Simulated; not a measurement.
# Is this Ti₂W₃C₅ stable against decomposition?

The calculation used an electronic-structure code, DFT PBE, scalar-relativistic, plane waves, PAW. All cells share a 420 eV cutoff and Γ-centred k meshes spaced at most about 0.3 Å⁻¹ (about 0.25 or finer for metals, 2π included). No spin polarisation.

Formation energies are uncorrected and refer to the elements' standard structures at the same level.

All energies are static (0 K, no zero-point motion). These runs have no spin–orbit coupling, which can matter for W. The reference form of C is held partly by dispersion forces, which this level lacks.

The competitors are the elements and 8 reference phases of this chemical system (from databases or known types: Ti2C, Ti3C2, Ti8C5, TiC, TiW, TiWC2, W2C, WC), relaxed at the same level; other known phases may be missing.

The candidate was reached from: Ti and W ordered on tungsten carbide sites.

```
Ti W C
1.0
     2.95426    0.00000    0.00000
    -1.47713    2.55846    0.00000
     0.00000    0.00000   14.01750
Ti W C
2 3 5
Direct
  0.00000 0.00000 0.40366
  0.00000 0.00000 0.59634
  0.00000 0.00000 0.00000
  0.00000 0.00000 0.20329
  0.00000 0.00000 0.79671
  0.66667 0.33333 0.10021
  0.66667 0.33333 0.29819
  0.66667 0.33333 0.50000
  0.66667 0.33333 0.70181
  0.66667 0.33333 0.89979
```

Question: Into what would it decompose?

Answer: Its formation energy is -0.141 eV/atom. The lowest competing mixture at this composition is this:

```json
{"phase": "TiC", "space group": "Fm-3m (No. 225)", "source": "textbook type", "share of atoms": "0.4000", "ΔE_f (eV/atom)": "-0.831"}
{"phase": "WC", "space group": "P-6m2 (No. 187)", "source": "Materials Project", "share of atoms": "0.6000", "ΔE_f (eV/atom)": "-0.145"}
```

The mixture lies at -0.419 eV/atom, and the candidate lies 0.28 eV/atom above it. The candidate matches no cell in the subsets of the Crystallography Open Database and the Materials Project at hand. The margin is far too high for a likely synthesis.
